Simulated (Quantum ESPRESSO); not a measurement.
```yaml
crystal:
  lattice:
    - [-2.03916, 2.03916, 3.88466]
    - [2.03916, -2.03916, 3.88466]
    - [2.03916, 2.03916, -3.88466]
  atoms:
    - { symbol: Sn, position: [0.00000, 0.00000, 0.00000] }
    - { symbol: F, position: [0.75561, 0.75561, 0.00000] }
    - { symbol: F, position: [0.24439, 0.24439, 0.00000] }
    - { symbol: F, position: [0.50000, 0.00000, 0.50000] }
    - { symbol: F, position: [0.00000, 0.50000, 0.50000] }
```
The geometry is a computed Materials Project entry, not a measured one. It is SnF4 in I4/mmm; whether this form has been observed was not checked. Stability against distortions was not tested.

A lattice sum over point charges, one formal value an element (Sn +4, F -1), with no Sternheimer factor, costs far less than a self-consistent run. Taken along the main axis of each site's self-consistent tensor, it gives:

| site | V along that axis, point charges (a.u.) |
|---|---|
| Sn (atom 1) | -0.026 |
| F1 (atoms 2, 3) | 0.163 |
| F2 (atoms 4, 5) | 0.253 |

### Question
How do the values of a PBE PAW density (pw.x of a modified build of Quantum ESPRESSO, JTH datasets) with the all-electron reconstruction of Petrilli and co-workers compare?

### Answer
```tsv
site	Vzz, PAW (a.u.)	PAW over point charges
Sn	-2.347	92
F1	1.849	11
F2	1.894	7.5
```
  Cores are frozen. Against all-electron runs on small test molecules, this scheme's |Vzz| missed by −6 to +4 % (−29 % in KF) on F. Sn had no test against all-electron runs. Spin–orbit coupling is left out, a limit on Sn.
